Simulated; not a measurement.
A starting guess for VN:

```xyz
4
Lattice="3.0117 0.0000 0.0000 0.0000 3.0117 0.0000 0.0000 0.0000 5.3030" Properties=species:S:1:pos:R:3 pbc="T T T"
V      0.0000     1.5059     0.0000
V      1.5059     0.0000     2.6515
N      0.0000     0.0000     1.3258
N      0.0000     0.0000     3.9773
```

Spin-polarised; directions of the starting spins, atom by atom: ↑ ↑ 0 0.

Question: What pressure does PBEsol (plane waves, PAW) find here?

Answer: -23.6 GPa.

Question: Cell and atoms are relaxed under the start's symmetry. What changes?

Answer: The volume shrinks by 11.8 % and the energy changes by -119 meV/atom; space group P4_2/mmc. Structure at the end of this first relaxation, on a coarse k-mesh:
```xyz
4
Lattice="2.8964 0.0000 0.0000 0.0000 2.8964 0.0000 0.0000 0.0000 5.0577" Properties=species:S:1:pos:R:3 pbc="T T T"
V      0.0000     1.4482     0.0000
V      1.4482     0.0000     2.5289
N      0.0000     0.0000     1.2644
N      0.0000     0.0000     3.7933
```

A made-up cell: these elements were put on the sites of a structure type; neither database checked (COD, Materials Project) lists it. It is not the phase usual at ambient conditions (space group No. 225). Symmetry was held in the PBEsol (later HSE06) relaxation; whether a distortion lowers the energy is not shown. The runs shown start from the spins given; the last run of the workflow is ferromagnetic, the only order run, not a proven ground state.

Potentials: the later of the program's two PAW sets.
